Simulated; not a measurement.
Input:

Input:
```yaml
crystal:
  lattice:
    - [3.7516040301, 0.0, 0.0]
    - [-1.875802015, 3.248984395, 0.0]
    - [0.0, 0.0, 6.4809959277]
  atoms:
    - { symbol: Pt, position: [0.0, 0.0, 0.0] }
    - { symbol: Se, position: [0.6666666667, 0.3333333333, 0.798382016] }
    - { symbol: Se, position: [0.3333333333, 0.6666666667, 0.201617984] }
kpoints:
  mp_grid: { grid: [9, 9, 5] }
  band_path:
    path:
      - [[0.0, 0.0, 0.0], [0.5, 0.0, 0.0], [0.3333333333, 0.3333333333, 0.0], [0.0, 0.0, 0.0], [0.0, 0.0, 0.5], [0.5, 0.0, 0.5], [0.3333333333, 0.3333333333, 0.5], [0.0, 0.0, 0.5]]  # Γ-M-K-Γ-A-L-H-A
      - [[0.5, 0.0, 0.5], [0.5, 0.0, 0.0]]  # L-M
      - [[0.3333333333, 0.3333333333, 0.5], [0.3333333333, 0.3333333333, 0.0]]  # H-K
      - [VBM, CBM]
    npoints: 12
basis: { xc_grid: 2 }
hamiltonian:
  xc: pbe
  pseudopotentials: { kind: paw }
scf:
  n_extra_bands: 8
  convergence: { dr2_threshold: 0.0000000001 }
  occupations: { method: fixed }
checkpoint: { write: static.run }
output:
  forces: true
  stress: true
  eigenvalues: true
  cutoff_correction: 700 eV
  dos:
    e_range: [-15.0, 12.0]
    de: 0.05
    nscf_kmesh: { grid: [13, 13, 7] }
    projected: { site_lists: { cell: [Pt, Se] } }
```

Output (shortened):

```
Pseudopotential: Pt, paw, valence charge 18
Pseudopotential: Se, paw, valence charge 16
Functional definition: PBE
Crystal: 3 atoms, lattice volume = 78.996 Å³
Basis set: ecut = 420 eV, 1581 PW (Γ), exchange–correlation on 54×54×90 points (8 copies of the dense FFT grid, shifted against one another)
Bands: 33, of which v1, the nominal top of the filled ones, is band 25 counted from 1 (24 counted from 0)
Symmetry: 12 space group operations
Space group: P-3m1 (ITA 164), of the structure as read, at distance tolerance 4.3e-5 Å
k-points: 50 of 405
SCF iter   1: F=—  HF=-23462.368655 eV  |F-HF|=—  |Δ(HF+E_count)|=         —  Δρ=2.21e-3  dr2=2.60e-3  ethr=1.77e-3  ⟨swp⟩=4.0  Hψ=5573  notcnv=0  defer=296
preconditioner: auto → Resta (q_TF=auto, 2.528 Å⁻¹)
SCF iter   2: F=—  HF=-23462.369420 eV  |F-HF|=—  |Δ(HF+E_count)|=   7.65e-4  Δρ=1.01e-3  dr2=9.33e-4  ethr=5.19e-6  ⟨swp⟩=2.0  Hψ=2701  notcnv=0  defer=300
SCF iter   3: F=—  HF=-23462.369577 eV  |F-HF|=—  |Δ(HF+E_count)|=   1.57e-4  Δρ=5.85e-4  dr2=2.12e-4  ethr=1.87e-6  ⟨swp⟩=2.0  Hψ=1872  notcnv=0  defer=300
SCF iter   4: F=—  HF=-23462.369657 eV  |F-HF|=—  |Δ(HF+E_count)|=   8.00e-5  Δρ=9.39e-5  dr2=7.71e-6  ethr=4.25e-7  ⟨swp⟩=2.0  Hψ=2112  notcnv=0  defer=300
SCF iter   5: F=—  HF=-23462.369629 eV  |F-HF|=—  |Δ(HF+E_count)|=   2.75e-5  Δρ=3.09e-5  dr2=1.68e-6  ethr=1.54e-8  ⟨swp⟩=2.0  Hψ=2054  notcnv=0  defer=160
SCF iter   6: F=—  HF=-23462.369631 eV  |F-HF|=—  |Δ(HF+E_count)|=   1.35e-6  Δρ=1.20e-5  dr2=1.92e-7  ethr=3.36e-9  ⟨swp⟩=2.0  Hψ=2026  notcnv=0  defer=146
SCF iter   7: F=—  HF=-23462.369631 eV  |F-HF|=—  |Δ(HF+E_count)|=   2.04e-7  Δρ=3.28e-6  dr2=1.10e-8  ethr=3.84e-10  ⟨swp⟩=2.0  Hψ=2554  notcnv=0  defer=146
SCF iter   8: F=—  HF=-23462.369631 eV  |F-HF|=—  |Δ(HF+E_count)|=   6.45e-9  Δρ=1.53e-6  dr2=1.40e-9  ethr=2.20e-11  ⟨swp⟩=2.0  Hψ=2554  notcnv=0  defer=146
SCF iter   9: F=-23462.369631 eV  HF=-23462.369631 eV  |F-HF|=2.11e-10  |Δ(HF+E_count)|=   6.86e-9  Δρ=2.52e-7  dr2=5.82e-11  ethr=1.00e-12  ⟨swp⟩=9.1  Hψ=9497  notcnv=0
SCF 1 converged in 9 iterations: F = -23462.369631 eV  dr2 = 5.82e-11
NSCF: frozen V_eff on 34 k-points
NSCF: frozen V_eff on 34 k-points
NSCF: frozen V_eff on 34 k-points
NSCF: frozen V_eff on 34 k-points
NSCF: frozen V_eff on 34 k-points
NSCF: frozen V_eff on 8 k-points
NSCF: frozen V_eff on 34 k-points
NSCF: frozen V_eff on 4 k-points
NSCF: frozen V_eff on 28 k-points
NSCF: frozen V_eff on 12 k-points
NSCF: frozen V_eff on 24 k-points
NSCF: frozen V_eff on 23 k-points
NSCF: frozen V_eff on 27 k-points
NSCF: frozen V_eff on 16 k-points
NSCF: frozen V_eff on 10 k-points
NSCF: frozen V_eff on 10 k-points
NSCF: frozen V_eff on 10 k-points
NSCF: frozen V_eff on 124 k-points
NSCF: frozen V_eff on 126 k-points
SCF converged after 9 iterations
Free energy (F): -23462.369631 eV
Harris-Foulkes:  -23462.369631 eV  (|F-HF|=2.11e-10)
Internal energy: -23462.369631 eV  (E = F + TS)
E sigma→0 (E₀):  -23462.369631 eV
Estimated correction to a cutoff of 700 eV: -0.004329 eV
Fermi energy:    8.338410 eV
--- Per-component energies (eV) ---
  E_band       = -1158.686730
  E_kinetic    = 872.298045
  E_local      = -9223.236565  (includes V_loc(G=0)·N_el)
  E_nonlocal   = -990.837881
  E_hartree    = 4267.145917
  E_xc         = -469.403798
  E_vxc        = -498.110705  (∫ρ·V_xc dr)
  E_paw        = -13277.750415  (= ΣΔE_a)
  E_vpaw       = 146.909578  (= ΣTr[D̂ρ^β])
  E_aug_tail   = -0.000994  (compensation charges beyond the density's cutoff)
  E_ewald      = -4640.583942
  E_smearing   =  0.000000  (= −TS)
  E_closure    =  0.000000  (closes the sum)
  Σ components = -23462.369631   (vs F -23462.369631, Δ=0.00e0)
  [band-id]    e_kinetic+e_local+e_nonlocal+2·e_hartree+e_vxc+e_vpaw+e_augmentation_tail = -1158.686687   (vs E_band -1158.686730, Δ=4.31e-5)
--- Forces (eV/Å), atoms counted from 1 ---
  atom   1  Pt     0.00000000     0.00000000     0.00000000
  atom   2  Se     0.00000000     0.00000000    -0.00022905
  atom   3  Se     0.00000000     0.00000000     0.00022905
  max |Σ_I F_I| component: 2.31e-18 eV/Å
--- Stress (GPa, compression-positive) ---
        0.001248       0.000000       0.000000
        0.000000       0.001248       0.000000
        0.000000       0.000000       0.000053
  P = ⅓ Tr σ = 0.0009 GPa (0.009 kbar)
--- Band table (eV; the first three rows and the last of 50) ---
  k-point 0: bands = ["-90.3442", "-44.5722", "-44.5722", "-44.4956", "-39.2929", "-39.2929", "-39.2913", "-39.2913", "-39.2597", "-39.2597", "-39.2570", "-39.2570", "-39.2458", "-39.2454", "-5.8945", "-4.0560", "2.8917", "3.0290", "3.0290", "5.2672", …
  k-point 1: bands = ["-90.3442", "-44.5722", "-44.5722", "-44.4956", "-39.2929", "-39.2929", "-39.2913", "-39.2913", "-39.2597", "-39.2597", "-39.2570", "-39.2570", "-39.2458", "-39.2454", "-5.8794", "-4.0892", "3.0035", "3.0299", "3.0299", "5.2667", …
  k-point 2: bands = ["-90.3442", "-44.5722", "-44.5722", "-44.4956", "-39.2929", "-39.2929", "-39.2913", "-39.2913", "-39.2597", "-39.2597", "-39.2570", "-39.2570", "-39.2458", "-39.2454", "-5.8539", "-4.1435", "3.0313", "3.0313", "3.2004", "5.2660", …
  k-point 49: bands = ["-90.3440", "-44.5785", "-44.5785", "-44.4949", "-39.2925", "-39.2921", "-39.2921", "-39.2911", "-39.2600", "-39.2581", "-39.2581", "-39.2573", "-39.2453", "-39.2453", "-4.2671", "-4.2671", "2.8835", "3.2626", "3.2626", "4.6808", …
```

Cost: very roughly 50 core-seconds on shared cores.

The cell was relaxed with PBE under the symmetry of its start. The run is not spin-polarised. The volume lies over 15 % above that of the usual cell of this phase: another minimum, or an error of the functional. A crystal of weakly bound layers computed without a dispersion correction: the cell and the soft elastic constants depend strongly on that. Spin–orbit coupling is left out wherever it is not named.

Potentials: the later of the program's two PAW sets.

The program is a plane-wave DFT code.
